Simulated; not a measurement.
**CdSeO₃ (R3m) at 3 levels of theory**

One geometry, relaxed with PBE; plane waves with PAW potentials, scalar-relativistic. No spin polarisation. Gaps are the least over mesh and band path; pressure is positive in compression.

```yaml
crystal:
  lattice:
    - [3.02032, 1.74378, 3.03616]
    - [-3.02032, 1.74378, 3.03616]
    - [0.00000, -3.48756, 3.03616]
  atoms:
    - { symbol: Cd, position: [0.49609, 0.49609, 0.49609] }
    - { symbol: Se, position: [0.17290, 0.17290, 0.17290] }
    - { symbol: O, position: [0.41191, 0.41191, 0.98591] }
    - { symbol: O, position: [0.41191, 0.98591, 0.41191] }
    - { symbol: O, position: [0.98591, 0.41191, 0.41191] }
```

```csv
level,cutoff (eV),k mesh,gap (eV),pressure (GPa)
PBE,420,6×6×6,3.14,0.0
r2SCAN,500,6×6×6,3.81,-3.6
PBEsol,420,6×6×6,3.04,-3.0
```

It was reached by relaxing an invented guess, and it needn't be the stable form of this composition.

Timing: 4 of the runs behind this (inputs of 5 atoms) took 52 s to 3.2 min of wall time each, on one thread of AMD EPYC (Zen 3). The hosts were shared with other jobs. The program was a development build.
